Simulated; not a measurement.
Input:

Input:
```yaml
crystal:
  lattice:
    - [4.3893114933, 0.0, 0.0]
    - [0.0, 4.3893114933, 0.0]
    - [0.0, 0.0, 4.3893114933]
  atoms:
    - { symbol: Cs, position: [0.0, 0.0, 0.0] }
    - { symbol: Br, position: [0.5, 0.5, 0.5] }
kpoints:
  mp_grid: { grid: [6, 6, 6] }
basis: { xc_grid: 2 }
hamiltonian:
  xc: pbe
  pseudopotentials: { kind: paw }
scf:
  occupations: { method: gaussian, width: 0.01 }
relax:
  f_tol: 0.01
  max_steps: 60
  cell: { stress_tol: 0.004 }
output: { eigenvalues: true }
```

Output (shortened):

```
Pseudopotential: Cs, paw, valence charge 9
Pseudopotential: Br, paw, valence charge 7
Functional definition: PBE
Crystal: 2 atoms, lattice volume = 84.565 Å³
Basis set: ecut = 420 eV, 1647 PW (Γ), exchange–correlation on 60×60×60 points (8 copies of the dense FFT grid, shifted against one another)
Bands: 12, of which v1, the nominal top of the filled ones, is band 8 counted from 1 (7 counted from 0)
Symmetry: 48 space group operations
Space group: Pm-3m (ITA 221), of the structure as read, at distance tolerance 4.4e-5 Å
k-points: 20 of 216
SCF iter   1: F=—  HF=-8457.482165 eV  |F-HF|=—  |Δ(HF+E_count)|=         —  Δρ=3.10e-4  dr2=8.17e-5  ethr=1.77e-3  ⟨swp⟩=8.4  Hψ=1775  notcnv=0
preconditioner: auto → Resta (q_TF=auto, 2.067 Å⁻¹)
SCF iter   2: F=—  HF=-8457.482651 eV  |F-HF|=—  |Δ(HF+E_count)|=   4.86e-4  Δρ=2.13e-4  dr2=5.47e-5  ethr=5.11e-7  ⟨swp⟩=3.1  Hψ=774  notcnv=0
SCF iter   3: F=—  HF=-8457.482784 eV  |F-HF|=—  |Δ(HF+E_count)|=   1.33e-4  Δρ=9.31e-5  dr2=7.00e-6  ethr=3.42e-7  ⟨swp⟩=2.0  Hψ=459  notcnv=0
SCF iter   4: F=—  HF=-8457.482794 eV  |F-HF|=—  |Δ(HF+E_count)|=   9.89e-6  Δρ=4.59e-5  dr2=2.31e-6  ethr=4.37e-8  ⟨swp⟩=2.2  Hψ=368  notcnv=0
iter 5 did not close the SCF: its close was put off for the readings that it lacked (scf_convergence_deferred on its scf_iter line)
SCF iter   5: F=-8457.482794 eV  HF=-8457.482794 eV  |F-HF|=9.14e-9  |Δ(HF+E_count)|=   1.83e-7  Δρ=2.92e-6  dr2=7.04e-9  ethr=1.44e-8  ⟨swp⟩=2.0  Hψ=360  notcnv=0
SCF iter   6: F=-8457.482794 eV  HF=-8457.482794 eV  |F-HF|=5.46e-12  |Δ(HF+E_count)|=   1.37e-8  Δρ=3.52e-7  dr2=1.80e-10  ethr=4.40e-11  ⟨swp⟩=2.7  Hψ=917  notcnv=0
SCF 1 converged in 6 iterations: F = -8457.482794 eV  dr2 = 1.80e-10
relax step   1: F+E_penalty+E_count = -8457.48279371 eV  Δ(F+E_penalty+E_count) = +0.000e0 eV  max|allowed force component| = 0.0 eV/Å  Δτ_max = 0.0000 Å  P = +0.004 GPa  Ω = 84.565 Å³  (6 SCF iters, dr2 threshold 1.00e-7 eV, accepted)
Crystal: 2 atoms, lattice volume = 84.575 Å³
iter 1 solved again at ethr=9.23e-11 eV; its pass at ethr=3.10e-3 eV (dr2=1.48e-8 eV) is discarded
SCF iter   1: F=—  HF=-8457.482791 eV  |F-HF|=—  |Δ(HF+E_count)|=         —  Δρ=2.46e-6  dr2=1.40e-8  ethr=9.23e-11  ⟨swp⟩=3.5  Hψ=1987  notcnv=0
preconditioner: auto → Resta (q_TF=auto, 2.067 Å⁻¹)
SCF iter   2: F=—  HF=-8457.482794 eV  |F-HF|=—  |Δ(HF+E_count)|=   2.56e-6  Δρ=1.15e-6  dr2=2.69e-9  ethr=8.78e-11  ⟨swp⟩=2.0  Hψ=402  notcnv=0
SCF iter   3: F=—  HF=-8457.482794 eV  |F-HF|=—  |Δ(HF+E_count)|=  8.66e-10  Δρ=4.47e-7  dr2=2.02e-10  ethr=1.68e-11  ⟨swp⟩=2.0  Hψ=354  notcnv=0
SCF iter   4: F=-8457.482794 eV  HF=-8457.482794 eV  |F-HF|=4.73e-11  |Δ(HF+E_count)|=  2.91e-11  Δρ=1.29e-7  dr2=1.56e-11  ethr=1.00e-12  ⟨swp⟩=5.0  Hψ=920  notcnv=0
SCF 2 converged in 4 iterations: F = -8457.482794 eV  dr2 = 1.56e-11
relax step   2: F+E_penalty+E_count = -8457.48279369 eV  Δ(F+E_penalty+E_count) = +2.308e-8 eV  max|allowed force component| = 0.0 eV/Å  Δτ_max = 0.0000 Å  P = +0.003 GPa  Ω = 84.575 Å³  energy of the carried Pulay correction = -2.548e-7 eV  (4 SCF iters, dr2 …
Crystal: 2 atoms, lattice volume = 84.575 Å³
iter 1 solved again at ethr=2.06e-6 eV; its pass at ethr=3.10e-3 eV (dr2=3.30e-4 eV) is discarded
SCF iter   1: F=—  HF=-8457.482793 eV  |F-HF|=—  |Δ(HF+E_count)|=         —  Δρ=1.28e-6  dr2=7.12e-10  ethr=2.06e-6  ⟨swp⟩=3.3  Hψ=2465  notcnv=0
preconditioner: auto → Resta (q_TF=auto, 2.067 Å⁻¹)
SCF iter   2: F=—  HF=-8457.482794 eV  |F-HF|=—  |Δ(HF+E_count)|=   8.32e-7  Δρ=6.10e-7  dr2=1.01e-10  ethr=4.45e-12  ⟨swp⟩=4.7  Hψ=767  notcnv=0
SCF iter   3: F=—  HF=-8457.482794 eV  |F-HF|=—  |Δ(HF+E_count)|=  9.82e-10  Δρ=4.23e-7  dr2=5.29e-11  ethr=6.29e-13 (applied; sched 1.00e-12)  ⟨swp⟩=2.0  Hψ=312  notcnv=0
SCF iter   4: F=—  HF=-8457.482794 eV  |F-HF|=—  |Δ(HF+E_count)|=  8.64e-10  Δρ=9.52e-8  dr2=4.44e-12  ethr=3.30e-13 (applied; sched 1.00e-12)  ⟨swp⟩=2.0  Hψ=386  notcnv=0
SCF iter   5: F=—  HF=-8457.482794 eV  |F-HF|=—  |Δ(HF+E_count)|=  2.36e-11  Δρ=5.54e-8  dr2=1.21e-12  ethr=2.77e-14 (applied; sched 1.00e-12)  ⟨swp⟩=2.6  Hψ=420  notcnv=0
SCF iter   6: F=—  HF=-8457.482794 eV  |F-HF|=—  |Δ(HF+E_count)|=  1.46e-11  Δρ=2.97e-8  dr2=3.52e-13  ethr=7.54e-15 (applied; sched 1.00e-12)  ⟨swp⟩=2.3  Hψ=362  notcnv=0
SCF iter   7: F=—  HF=-8457.482794 eV  |F-HF|=—  |Δ(HF+E_count)|=  3.64e-12  Δρ=1.87e-8  dr2=1.34e-13  ethr=1.00e-12  ⟨swp⟩=4.0  Hψ=784  notcnv=0
SCF iter   8: F=-8457.482794 eV  HF=-8457.482794 eV  |F-HF|=1.82e-12  |Δ(HF+E_count)|=    0.00e0  Δρ=7.10e-9  dr2=1.93e-14  ethr=1.00e-12  ⟨swp⟩=4.0  Hψ=793  notcnv=0
SCF 3 converged in 8 iterations: F = -8457.482794 eV  dr2 = 1.93e-14
relax step   3: F+E_penalty+E_count = -8457.48279369 eV  Δ(F+E_penalty+E_count) = -1.273e-11 eV  max|allowed force component| = 0.0 eV/Å  Δτ_max = 0.0000 Å  P = +0.003 GPa  Ω = 84.575 Å³  stress off target by 2.95e-3 GPa  SCF on the basis re-selected at this …
basis re-selected at this cell: Δ(F+E_penalty+E_count) = -1.273e-11 eV, ΔP = +0.000 GPa vs the last step
the relaxation is at rest under the 48 symmetry operations that the run kept from its start: a minimum is not shown …
SCF converged after 8 iterations
Stability not checked: this state was not tested for a lower state beside it, because too few of the mixer's solves of this state at the end of the SCF gave a …
Free energy (F): -8457.482794 eV
Harris-Foulkes:  -8457.482794 eV  (|F-HF|=1.82e-12)
Internal energy: -8457.482794 eV  (E = F + TS)
E sigma→0 (E₀):  -8457.482794 eV
Fermi energy:    4.659880 eV
--- Per-component energies (eV) ---
  E_band       = -66.511358
  E_kinetic    = 276.187019
  E_local      = -440.847783  (includes V_loc(G=0)·N_el)
  E_nonlocal   = 100.226897
  E_hartree    = 130.662531
  E_xc         = -439.693216
  E_vxc        = -231.138098  (∫ρ·V_xc dr)
  E_paw        = -7313.280350  (= ΣΔE_a)
  E_vpaw       = -32.264456  (= ΣTr[D̂ρ^β])
  E_aug_tail   = -0.000002  (compensation charges beyond the density's cutoff)
  E_ewald      = -770.737891
  E_smearing   =  0.000000  (= −TS)
  E_closure    = 0.000000  (closes the sum)
  Σ components = -8457.482794   (vs F -8457.482794, Δ=0.00e0)
  [band-id]    e_kinetic+e_local+e_nonlocal+2·e_hartree+e_vxc+e_vpaw+e_augmentation_tail = -66.511359   (vs E_band -66.511358, Δ=-1.22e-6)
--- Forces (eV/Å), atoms counted from 1 ---
  atom   1  Cs     0.00000000     0.00000000     0.00000000
  atom   2  Br     0.00000000     0.00000000     0.00000000
  max |Σ_I F_I| component: 0.0 eV/Å
--- Stress (GPa, compression-positive) ---
        0.002947       0.000000       0.000000
        0.000000       0.002947       0.000000
        0.000000       0.000000       0.002947
  P = ⅓ Tr σ = 0.0029 GPa (0.029 kbar)
--- Band table (eV; the first three rows and the last of 20) ---
  k-point 0: bands = ["-17.3445", "-9.7560", "-3.9689", "-3.9689", "-3.9689", "2.5120", "2.5120", "2.5120", "6.7871", "7.5097", "7.5097", "11.4323"]
  k-point 1: bands = ["-17.3348", "-9.7564", "-4.0593", "-3.9491", "-3.9491", "2.1529", "2.4748", "2.4748", "7.3899", "7.6731", "8.0472", "11.2731"]
  k-point 2: bands = ["-17.3152", "-9.7583", "-4.2265", "-3.9087", "-3.9087", "1.5846", "2.3977", "2.3977", "8.1039", "8.6587", "9.2543", "11.1297"]
  k-point 19: bands = ["-17.2382", "-9.6065", "-4.3071", "-4.3071", "-4.3071", "1.5095", "1.5095", "1.5095", "10.5299", "10.5299", "10.5299", "11.3402"]
--- Relaxed structure (2 steps of the walk, 2 accepted, 1 SCFs on fresh bases) ---
  F+E_penalty+E_count = -8457.48279369 eV   max|allowed force component| = 0.0 eV/Å   (the final SCF, on the basis selected at the relaxed cell)
  cell:  # Å, volume = 84.5748 Å³
    - [4.389486359106627, 0.0, 0.0]
    - [0.0, 4.389486359106627, 0.0]
    - [0.0, 0.0, 4.389486359106627]
  atoms:
    - { symbol: Cs, position: [0.0, 0.0, -1.256727927116218e-88] }
    - { symbol: Br, position: [0.5, 0.5, 0.5] }
```

Cost: roughly 9 core-seconds on shared cores.

Symmetry was held in the PBE relaxation. Spin–orbit coupling is left out wherever it is not named.

Potentials: the later of the program's two PAW sets.

The program is a plane-wave DFT code.
